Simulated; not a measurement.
**B₂P₃ and its competing phases**

These are results of DFT PBE, scalar-relativistic, plane waves, PAW, not measurements. Settings: cutoff 420 eV, Γ-centred meshes spaced at most about 0.3 Å⁻¹, and about 0.25 Å⁻¹ or finer for metals (2π included), Gaussian smearing. No spin polarisation.

The zero of energy is the elements' standard structures at the same level; no fitted shifts are applied. The references include black phosphorus.

These are static total energies at zero pressure. In B2P3 Cmmm an odd number of electrons in the primitive cell allows no gap without spin; a larger cell or a magnetic state could open one. The reference form of P is held partly by dispersion forces, which this level lacks.

The competitors are the elements and 2 reference phases of this chemical system (from databases or known types: B6P, BP), relaxed at the same level; other known phases may be missing.

The candidate was reached from: random cell.

```cif
data_structure
_symmetry_space_group_name_H-M 'Cmmm'
_symmetry_Int_Tables_number 65
_cell_length_a 5.0385
_cell_length_b 5.5207
_cell_length_c 6.2743
_cell_angle_alpha 90.000
_cell_angle_beta 90.000
_cell_angle_gamma 90.000
_cell_volume 174.53
loop_
_atom_site_label
_atom_site_type_symbol
_atom_site_symmetry_multiplicity
_atom_site_Wyckoff_symbol
_atom_site_fract_x
_atom_site_fract_y
_atom_site_fract_z
_atom_site_occupancy
B1 B 4 k 0.00000 0.00000 0.28184 1
P1 P 4 j 0.50000 0.25301 0.50000 1
P2 P 2 a 0.00000 0.00000 0.00000 1
```

Question: Is it stable, and against what?

Answer: Not stable. Its formation energy is 0.605 eV/atom. The lowest competing mixture at this composition is this:

```tsv
phase	space group	source	share of atoms	ΔE_f (eV/atom)
P	-	element	0.2000	-0.0005
BP	F-43m (No. 216)	Materials Project	0.8000	-0.429
```

The lowest database cell of P (-0.0005) lies slightly below the reference, hence the non-zero entry.

The mixture lies at -0.343 eV/atom, and the candidate lies 0.95 eV/atom above it. The candidate matches no cell in the subsets of the Crystallography Open Database and the Materials Project at hand. A phase this far over the hull is unlikely to be made.
